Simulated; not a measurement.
An unnamed-code run. Input:

Unnamed-code input:
```yaml
crystal:
  lattice:
    - [-2.1762391106, 2.1762391106, 3.3299265809]
    - [2.1762391106, -2.1762391106, 3.3299265809]
    - [2.1762391106, 2.1762391106, -3.3299265809]
  atoms:
    - { symbol: P, position: [0.0, 0.0, 0.0] }
    - { symbol: B, position: [0.75, 0.25, 0.5] }
    - { symbol: O, position: [0.3854786926, 0.2654465243, 0.3971521845] }
    - { symbol: O, position: [0.7345534757, 0.1317056602, 0.1200321683] }
    - { symbol: O, position: [0.8682943398, 0.9883265081, 0.6028478155] }
    - { symbol: O, position: [0.0116734919, 0.6145213074, 0.8799678317] }
kpoints:
  mp_grid: { grid: [9, 9, 9] }
hamiltonian:
  xc: r2scan
  pseudopotentials: { kind: paw }
scf:
  occupations: { method: gaussian, width: 0.01 }
relax:
  f_tol: 0.01
  max_steps: 60
  cell: { stress_tol: 0.03 }
output: { eigenvalues: true }
```

Output (shortened):

```
Relaxation: its limit of steps is 60 (relax.max_steps)
Pseudopotentials: kind: paw
Pseudopotential: P, paw, valence charge 5
Pseudopotential: B, paw, valence charge 3
Pseudopotential: O, paw, valence charge 6
Functional definition: r2SCAN
Crystal: 6 atoms, lattice volume = 63.082 Å³
Basis set: ecut = 500 eV, 1581 PW (Γ), exchange–correlation on 144×144×144 points (64 copies of the dense FFT grid, shifted against one another)
Bands: 22, of which v1, the nominal top of the filled ones, is band 16 counted from 1 (15 counted from 0)
Symmetry: 4 space group operations
Space group: I-4 (ITA 82), of the structure as read, at distance tolerance 4.0e-5 Å
k-points: 105 of 729 (time reversal used)
PAW frozen core: P, regenerated for the run's functional
PAW frozen core: B, regenerated for the run's functional
PAW frozen core: O, regenerated for the run's functional
Initial wavefunctions: pseudopotential atomic-orbital guess
Eigensolver: davidson
Functional: x = r2scan, c = r2scan; τ floored in thin density (d = 2e-4 eV/Å³)
SCF iter   1: F=—  HF=-3194.336835 eV  |F-HF|=—  |Δ(HF+E_count)|=         —  Δρ=9.70e-3  dr2=5.47e-2  dr2_τ=6.93e-1  ethr=1.77e-3  ⟨swp⟩=7.8  Hψ=15117  notcnv=0
all-band conjugate gradients solve this SCF's bands
preconditioner: auto → none
SCF iter   2: F=—  HF=-3194.532564 eV  |F-HF|=—  |Δ(HF+E_count)|=   1.96e-1  Δρ=5.46e-3  dr2=6.99e-3  dr2_τ=1.71e-3  ethr=1.71e-4  ⟨swp⟩=3.0  Hψ=5724  notcnv=0  defer=186
SCF iter   3: F=—  HF=-3194.533019 eV  |F-HF|=—  |Δ(HF+E_count)|=   4.55e-4  Δρ=1.95e-3  dr2=1.08e-3  dr2_τ=1.47e-4  ethr=2.18e-5  ⟨swp⟩=3.3  Hψ=4093  notcnv=0  defer=186
SCF iter   4: F=—  HF=-3194.533122 eV  |F-HF|=—  |Δ(HF+E_count)|=   1.03e-4  Δρ=3.36e-4  dr2=4.40e-5  dr2_τ=7.49e-6  ethr=3.37e-6  ⟨swp⟩=2.3  Hψ=3881  notcnv=0  defer=186
SCF iter   5: F=—  HF=-3194.533114 eV  |F-HF|=—  |Δ(HF+E_count)|=   8.40e-6  Δρ=1.02e-4  dr2=2.31e-6  dr2_τ=4.12e-7  ethr=1.38e-7  ⟨swp⟩=2.5  Hψ=4195  notcnv=0  defer=186
SCF iter   6: F=—  HF=-3194.533115 eV  |F-HF|=—  |Δ(HF+E_count)|=   1.31e-6  Δρ=2.18e-5  dr2=1.64e-7  dr2_τ=1.98e-8  ethr=7.21e-9  ⟨swp⟩=2.0  Hψ=3524  notcnv=0  defer=186
SCF iter   7: F=-3194.533115 eV  HF=-3194.533115 eV  |F-HF|=3.31e-9  |Δ(HF+E_count)|=   7.50e-8  Δρ=5.02e-6  dr2=3.71e-9  dr2_τ=8.39e-10  ethr=3.13e-10  ⟨swp⟩=11.9  Hψ=11886  notcnv=0
SCF 1 converged in 7 iterations: F = -3194.533115 eV  dr2 = 3.71e-9
relax step   1: F+E_penalty+E_count = -3194.53311516 eV  Δ(F+E_penalty+E_count) = +0.000e0 eV  max|allowed force component| = 3.802e-3 eV/Å  Δτ_max = 0.0000 Å  P = -0.002 GPa  Ω = 63.082 Å³  (7 SCF iters, dr2 threshold 1.00e-7 eV, accepted)
Crystal: 6 atoms, lattice volume = 63.082 Å³
Initial density: handed on by an earlier stage of this run
Initial wavefunctions: pseudopotential atomic-orbital guess (no wavefunctions were taken with the density)
iter 1 solved again at ethr=8.98e-7 eV; its pass at ethr=3.10e-3 eV (dr2=2.87e-4 eV) is discarded
SCF iter   1: F=—  HF=-3194.533116 eV  |F-HF|=—  |Δ(HF+E_count)|=         —  Δρ=5.56e-6  dr2=5.43e-9  dr2_τ=1.02e-9  ethr=8.98e-7  ⟨swp⟩=4.2  Hψ=21942  notcnv=0
preconditioner: auto → none
SCF iter   2: F=—  HF=-3194.533115 eV  |F-HF|=—  |Δ(HF+E_count)|=   1.16e-6  Δρ=3.17e-6  dr2=2.13e-9  dr2_τ=7.24e-10  ethr=1.70e-11  ⟨swp⟩=3.6  Hψ=5658  notcnv=0
SCF iter   3: F=—  HF=-3194.533115 eV  |F-HF|=—  |Δ(HF+E_count)|=  4.11e-10  Δρ=1.35e-6  dr2=3.11e-10  dr2_τ=8.63e-11  ethr=6.65e-12  ⟨swp⟩=2.0  Hψ=3612  notcnv=0
SCF iter   4: F=—  HF=-3194.533115 eV  |F-HF|=—  |Δ(HF+E_count)|=  3.56e-10  Δρ=5.33e-7  dr2=5.05e-11  dr2_τ=1.29e-11  ethr=1.00e-12  ⟨swp⟩=3.0  Hψ=4112  notcnv=0
SCF iter   5: F=-3194.533115 eV  HF=-3194.533115 eV  |F-HF|=3.64e-12  |Δ(HF+E_count)|=  6.18e-11  Δρ=2.04e-7  dr2=1.10e-11  dr2_τ=2.12e-12  ethr=1.00e-12  ⟨swp⟩=6.9  Hψ=12212  notcnv=0
SCF 2 converged in 5 iterations: F = -3194.533115 eV  dr2 = 1.10e-11
relax step   2: F+E_penalty+E_count = -3194.53311517 eV  Δ(F+E_penalty+E_count) = -6.189e-10 eV  max|allowed force component| = 3.787e-3 eV/Å  Δτ_max = 0.0000 Å  P = -0.002 GPa  Ω = 63.082 Å³  stress off target by 7.58e-3 GPa  SCF on the basis re-selected at this cell (its energy is not comparable with the rows above)  (5 SCF iters)
basis re-selected at this cell: Δ(F+E_penalty+E_count) = -6.189e-10 eV, ΔP = +0.000 GPa vs the last step
the relaxation is at rest under the 4 symmetry operations that the run kept from its start: a minimum is not shown …
SCF converged after 5 iterations
Stability not checked (too_few_readings)
Free energy (F): -3194.533115 eV
Harris-Foulkes:  -3194.533115 eV  (|F-HF|=3.64e-12)
Internal energy: -3194.533115 eV  (E = F + TS)
E sigma→0 (E₀):  -3194.533115 eV
Fermi energy:    6.519905 eV
--- Per-component energies (eV) ---
  E_band       = -167.608062
  E_kinetic    = 844.698483
  E_local      = -1995.281432  (includes V_loc(G=0)·N_el)
  E_nonlocal   = 230.645629
  E_hartree    = 707.887687
  E_xc         = -385.229490
  E_vxc        = -533.812747  (∫ρ·V_xc dr)
  E_paw        = -1299.497176  (= ΣΔE_a)
  E_vpaw       = -163.466465  (= ΣTr[D̂ρ^β])
  E_aug_tail   = 0.004183  (compensation charges beyond the density's cutoff)
  E_vtau       = 33.828851  (kinetic-family band-sum trace: ∫τ·v_τ [+ j·A + Jᵃ·Aᵃ] dr)
  E_ewald      = -1297.523951
  E_core_change = -0.237048  (= ΣΔE_core)
  E_smearing   =  0.000000  (= −TS)
  E_closure    = 0.000000  (closes the sum)
  Σ components = -3194.533115   (vs F -3194.533115, Δ=0.00e0)
  [band-id]    e_kinetic+e_local+e_nonlocal+2·e_hartree+e_vxc+e_vpaw+e_augmentation_tail+e_vtau = -167.608123   (vs E_band -167.608062, Δ=-6.08e-5)
--- Forces (eV/Å), atoms counted from 1 ---
  atom   1  P      0.00000000     0.00000000     0.00000000
  atom   2  B      0.00000000     0.00000000     0.00000000
  atom   3  O      0.00234315     0.00378699     0.00301647
  atom   4  O      0.00378699    -0.00234315    -0.00301647
  atom   5  O     -0.00234315    -0.00378699     0.00301647
  atom   6  O     -0.00378699     0.00234315    -0.00301647
  max |Σ_I F_I| component: 6.25e-17 eV/Å
--- Stress (GPa, compression-positive) ---
        0.000904      -0.000007       0.000000
        0.000007       0.000904       0.000000
        0.000000       0.000000      -0.007577
  P = ⅓ Tr σ = -0.0019 GPa (-0.019 kbar)
  The stress holds the Pulay correction. Without it, at fixed plane waves, as pw.x and ABINIT print it: P = -0.0946 GPa
  The stress includes an estimate of the error left by incomplete SCF convergence (largest component 0.0000 GPa).
--- Band table (eV; the first three rows and the last of 105) ---
  k-point 0: bands = ["-19.7747", "-16.4430", "-16.4430", "-16.2344", "-8.6347", "-4.7353", "-4.7353", "-4.0800", "-0.9607", "0.0665", "0.7440", "1.1814", "1.1814", "1.3081", "2.1847", "2.1847", "10.6546", "11.8527", "14.2594", "14.2594", "15.5142", "17.5225"]…
  k-point 1: bands = ["-19.7004", "-16.5738", "-16.4557", "-16.2544", "-8.4801", "-4.8769", "-4.6285", "-3.9521", "-1.0349", "0.1402", "0.7019", "1.0441", "1.1564", "1.2341", "2.1789", "2.2117", "10.9913", "12.0426", "14.0653", "14.2115", "15.4667", "17.1174"]…
  k-point 2: bands = ["-19.4854", "-16.9181", "-16.4855", "-16.3129", "-8.0570", "-5.1896", "-4.3370", "-3.7044", "-1.2147", "0.2967", "0.3300", "0.6800", "1.0557", "1.4267", "2.1671", "2.2752", "11.8188", "12.4692", "13.6580", "14.2410", "15.4051", "16.7442"]…
  k-point 104: bands = ["-18.7698", "-17.8403", "-16.5479", "-16.5335", "-6.1471", "-5.7463", "-3.7946", "-3.7135", "-0.8210", "-0.3824", "-0.1841", "0.2894", "0.3812", "0.5855", "2.3603", "2.3726", "12.9108", "12.9725", "13.4201", "13.5856", "16.2292", "17.3704"]
  band table: 22 of 22 bands, residual norms ≤ 1.0e-3 eV
--- Relaxed structure (1 steps of the walk, 1 accepted, 1 SCFs on fresh bases) ---
  F+E_penalty+E_count = -3194.53311517 eV   max|allowed force component| = 3.787e-3 eV/Å   (the final SCF, on the basis selected at the relaxed cell)
to start a new deck from the relaxed geometry:
  cell:  # Å, volume = 63.0824 Å³
    - [-2.1762391106, 2.1762391106, 3.3299265809]
    - [2.1762391106, -2.1762391106, 3.3299265809]
    - [2.1762391106, 2.1762391106, -3.3299265809]
  atoms:
    - { symbol: P, position: [0.0, 0.0, 0.0] }
    - { symbol: B, position: [0.75, 0.25, 0.5] }
    - { symbol: O, position: [0.38547869260000006, 0.26544652430000004, 0.39715218450000006] }
    - { symbol: O, position: [0.7345534757, 0.1317056602, 0.12003216829999999] }
    - { symbol: O, position: [0.8682943397999999, 0.9883265080999999, 0.6028478155000001] }
    - { symbol: O, position: [0.011673491899999971, 0.6145213074000001, 0.8799678317000001] }
```

Cost: roughly 100 core-seconds on shared cores.

The workflow started from an entry of the Crystallography Open Database (COD), which files this formula under 2 space groups. Its standing as an ambient phase is unchecked. The r²SCAN relaxation kept the symmetry of its start; whether a distortion lowers the energy is not shown.

Potentials: the later of the program's two PAW sets.

The unnamed code is a plane-wave DFT program.
